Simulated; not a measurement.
A starting guess for SnPt:

```xyz
6
Lattice="5.7049 0.0000 0.0000 -2.8524 4.9406 0.0000 0.0000 0.0000 4.6033" Properties=species:S:1:pos:R:3 pbc="T T T"
Pt     2.8524     0.0000     0.0000
Pt     1.4262     2.4703     0.0000
Pt    -1.4262     2.4703     0.0000
Sn     0.0000     0.0000     0.0000
Sn     0.0000     3.2937     2.3017
Sn     2.8524     1.6469     2.3017
```

Question: What pressure does PBE in a plane-wave PAW code find here?

Answer: -0.1 GPa.

Question: Cell and atoms are relaxed under the start's symmetry. What changes?

Answer: The volume shrinks by 0.1 % and the energy changes by -3 meV/atom; space group P6/mmm. Structure at the end of this first relaxation, on a coarse k-mesh:
```xyz
6
Lattice="5.7675 0.0000 0.0000 -2.8837 4.9948 0.0000 0.0000 0.0000 4.5006" Properties=species:S:1:pos:R:3 pbc="T T T"
Pt     2.8837     0.0000     0.0000
Pt     1.4419     2.4974     0.0000
Pt    -1.4419     2.4974     0.0000
Sn     0.0000     0.0000     0.0000
Sn     0.0000     3.3299     2.2503
Sn     2.8837     1.6649     2.2503
```

A made-up cell: these elements were put on the sites of a structure type; neither database checked (COD, Materials Project) lists it. COD files the formula under space group No. 194, so this cell is another polymorph or a model. Whether it is the stable phase at ambient conditions was not checked. The PBE relaxation kept the symmetry of its start; its stability against distortions is not shown here. The run is not spin-polarised. Spin–orbit coupling is left out wherever it is not named.

Potentials: the earlier of the program's two PAW sets.
